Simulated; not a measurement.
A relaxed structure of SnO2. Space group Pbcn (No. 60). Level of theory: PBE (plane waves to 420 eV, PAW, scalar-relativistic).

Space group Pbcn (No. 60); a = 4.7897 Å, b = 5.8237 Å, c = 5.3059 Å, α = β = γ = 90.00°

```tsv
atom	site	symmetry	x	y	z
Sn	4c	.2.	0.0000	0.1651	0.2500
O	8d	1	0.2699	0.3929	0.0782
```

Volume per atom: 12.33 Å³
Shortest distances: O–Sn 2.06 Å; O–O 2.67 Å; Sn–Sn 3.28 Å
k-mesh: 6×5×5

No spin polarisation in the result.

The run could not lose the symmetry of its start.

The first start was generated by placing the elements on the sites of a structure type. Materials Project lists a structure of SnO2 in the same space group, Pbcn (No. 60); the sites were not compared with it, nor with measured phases. Known forms of SnO2 include space group No. 136.
